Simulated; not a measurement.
**Al3InAs4: phonons across the zone**

Method: DFT PBE, scalar-relativistic, plane waves, PAW. Settings: 420 eV plane-wave cutoff, Γ-centred 8×4×6 mesh, fixed occupations. No spin polarisation. Phonons by linear response, acoustic sum rule imposed.

The cell, relaxed at this level:
```
Al In As
1.0
     4.12342    0.00000    0.00000
     0.00000    8.25517    0.00000
     0.00000    0.00000    5.83783
Al In As
3 1 4
Direct
  0.00000 0.74219 0.00014
  0.00000 0.25781 0.00014
  0.50000 0.50000 0.50099
  0.50000 0.00000 0.50015
  0.50000 0.73640 0.76082
  0.00000 0.00000 0.21896
  0.50000 0.26360 0.76082
  0.00000 0.50000 0.25799
```

The structure comes from a generated guess, relaxed at this level; another structure or a mixture of phases may lie lower. The q mesh is coarse, so values between its points are rough.

Force constants from linear response on a 2×1×1 q mesh.

Q: Is the structure dynamically stable on the q mesh?

A: Yes, on this mesh: no mode is imaginary. 

Q: Give the frequencies (cm⁻¹) at the zone-boundary points of high symmetry (interpolated where a point lies off the q mesh).

A:
| point | q | frequencies |
| --- | --- | --- |
| X | 0.500 0.000 0.000 | 58 60 74 82 95 100 113 116 160 162 200 201 201 205 221 298 305 316 316 323 330 330 352 355 |
| S | 0.500 0.500 0.000 | 59 65 68 97 97 105 109 116 172 172 179 184 205 214 220 299 306 314 314 317 329 330 358 358 |
| Y | 0.000 0.500 0.000 | 37 41 42 56 85 86 94 94 117 125 185 194 206 208 212 305 308 323 325 329 334 353 355 359 |
| Z | 0.000 0.000 0.500 | 40 44 59 63 64 78 81 98 131 133 183 198 199 208 220 311 318 318 322 326 326 336 362 366 |
| U | 0.500 0.000 0.500 | 56 62 81 87 103 110 120 125 178 182 196 197 199 200 220 298 310 310 323 323 331 331 336 342 |
| R | 0.500 0.500 0.500 | 55 78 82 100 108 112 121 130 168 176 190 196 199 205 216 299 307 311 312 325 331 331 342 344 |
| T | 0.000 0.500 0.500 | 45 57 59 69 77 82 95 96 142 148 157 159 208 217 220 316 318 323 325 326 326 334 358 362 |

Cost: the PBE phonon run behind this took 23 min of wall time on 4 threads of Arm Neoverse V1, with a peak memory of 4.3 GiB. Launch command: `dft run input.yaml --threads 4 --pin off --max-ram 8192MiB --backend cpu --events-out ev --progress --plain --runs-dir out`. The host was shared with other jobs. The program was a development build.
